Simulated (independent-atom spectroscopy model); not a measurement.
X-ray reflectivity of GaAs / Ni / LiNbO₃ / SiO₂

Calculated: specular X-ray reflectivity by Parratt recursion with Névot-Croce roughness and Henke factors; no beam divergence or background; θ is the grazing angle of incidence, not 2θ. Photon energy 10000 eV; layers from the top.

| layer | density (g/cm³) | thickness (nm) | roughness of its top (nm) |
| --- | --- | --- | --- |
| GaAs | 5.12 | 6.13 | 0.22 |
| Ni | 7.75 | 5.47 | 0.37 |
| LiNbO₃ | 4.49 | 7.04 | 0.77 |
| SiO₂ | 2.2 | substrate | 0.36 |

(θ (°), log₁₀ R): (0.090, -0.01), (0.130, -0.02), (0.170, -0.02), (0.210, -0.05), (0.250, -0.12), (0.290, -0.33), (0.330, -0.86), (0.370, -1.57), (0.410, -2.20), (0.450, -2.02), (0.490, -1.73), (0.530, -1.71), (0.570, -1.92), (0.610, -2.38), (0.650, -2.85), (0.690, -2.75), (0.730, -2.73), (0.770, -2.96), (0.810, -3.35), (0.850, -3.50), (0.890, -3.56), (0.930, -4.04), (0.970, -4.77), (1.010, -3.67), (1.050, -3.34), (1.090, -3.32), (1.130, -3.51), (1.170, -3.77), (1.210, -3.80), (1.250, -3.73), (1.290, -3.83), (1.330, -4.18), (1.370, -4.67), (1.410, -4.59), (1.450, -4.50), (1.490, -4.83), (1.530, -6.14), (1.570, -4.89), (1.610, -4.44), (1.650, -4.37), (1.690, -4.51), (1.730, -4.65), (1.770, -4.58), (1.810, -4.49), (1.850, -4.57), (1.890, -4.86), (1.930, -5.31), (1.970, -5.35), (2.010, -5.23), (2.050, -5.41), (2.090, -5.96), (2.130, -5.71), (2.170, -5.26), (2.210, -5.15), (2.250, -5.25), (2.290, -5.38), (2.330, -5.32), (2.370, -5.21), (2.410, -5.25), (2.450, -5.46)

The reflectivity stays below one half from 0.29° on. Away from its ends the grid shows 10 minima deeper than 0.02 in log₁₀ R, and log₁₀ R is -5.5 at 2.45°.
